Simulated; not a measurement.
**Is this SnPb₂O₃ stable against decomposition?**

Computed with DFT PBE, scalar-relativistic, plane waves, PAW. All cells share a 420 eV cutoff and Γ-centred k meshes spaced at most about 0.3 Å⁻¹ (2π included). No spin polarisation.

Formation energies are uncorrected and refer to the elements' standard structures at the same level (O₂ as a molecule). The references include grey tin.

Temperature and zero-point effects are left out. Weakly bound directions are ill-defined at this level, which has no dispersion term (SnPb2O3 P4/nmm, SnO P4/nmm). These runs have no spin–orbit coupling, which can matter for Pb.

The competitors are the elements and 15 reference phases of this chemical system (from databases or known types, among them Pb2O, Pb2O3, Pb3O4, PbO, PbO2, Sn2O, Sn3O, Sn3O4), relaxed at the same level; other known phases may be missing.

The candidate was reached from: Pb/Sn ordered on a cell of PbO.

```
Sn Pb O
1.0
     3.98539    0.00000    0.00000
     0.00000    3.98539    0.00000
     0.00000    0.00000   16.39074
Sn Pb O
2 4 6
Cartesian
  1.9927 0.0000 15.0199
  0.0000 1.9927 1.3709
  1.9927 0.0000 3.7089
  1.9927 0.0000 9.4124
  0.0000 1.9927 6.9783
  0.0000 1.9927 12.6819
  1.9927 1.9927 13.9045
  1.9927 1.9927 2.4863
  1.9927 1.9927 8.1954
  0.0000 0.0000 13.9045
  0.0000 0.0000 2.4863
  0.0000 0.0000 8.1954
```

The lowest competing mixture at this composition:

```
  phase         space group             source  share of atoms  ΔE_f (eV/atom)
     Pb                   -            element          0.1111         -0.0066
    SnO    P4/nmm (No. 129)                COD          0.1111          -1.261
SnPb2O4  P4_2/mbc (No. 135)  Materials Project          0.7778          -1.355
```

The lowest database cell of Pb (-0.0066) lies slightly below the reference, hence the non-zero entry.

Problem. What are the hull's energy here, the candidate's formation energy and its margin?

Solution. The hull lies at -1.195 eV/atom, the weighted sum of the last column. The candidate has -1.143 eV/atom, which is 52 meV/atom above it. The candidate matches no cell in the subsets of the Crystallography Open Database and the Materials Project at hand. It is metastable at best. Checks: phonons real on a 2×2×1 q mesh, imaginary between its points (to 33i cm⁻¹, which can come from the interpolation).
